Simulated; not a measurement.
A starting guess for Ca3SnO:

```xyz
5
Lattice="4.8340 0.0000 0.0000 0.0000 4.8340 0.0000 0.0000 0.0000 4.8340" Properties=species:S:1:pos:R:3 pbc="T T T"
Ca     0.0000     2.4170     2.4170
Ca     2.4170     0.0000     2.4170
Ca     2.4170     2.4170     0.0000
Sn     0.0000     0.0000     0.0000
O      2.4170     2.4170     2.4170
```

Question: What pressure does PBEsol (plane waves, PAW) find here?

Answer: -2.1 GPa.

Question: Cell and atoms are relaxed under the start's symmetry. What changes?

Answer: The volume shrinks by 3.7 % and the energy changes by -6 meV/atom; space group Pm-3m. Structure at the end of this first relaxation, on a coarse k-mesh:
```xyz
5
Lattice="4.7739 0.0000 0.0000 0.0000 4.7739 0.0000 0.0000 0.0000 4.7739" Properties=species:S:1:pos:R:3 pbc="T T T"
Ca     0.0000     2.3869     2.3869
Ca     2.3869     0.0000     2.3869
Ca     2.3869     2.3869     0.0000
Sn     0.0000     0.0000     0.0000
O      2.3869     2.3869     2.3869
```

The workflow started from an entry of the Crystallography Open Database (COD). Its standing as an ambient phase is unchecked. The cell was relaxed with PBEsol under the symmetry of its start; its stability against distortions is not shown here. Spin–orbit coupling is left out wherever it is not named.

Potentials: the later of the program's two PAW sets.
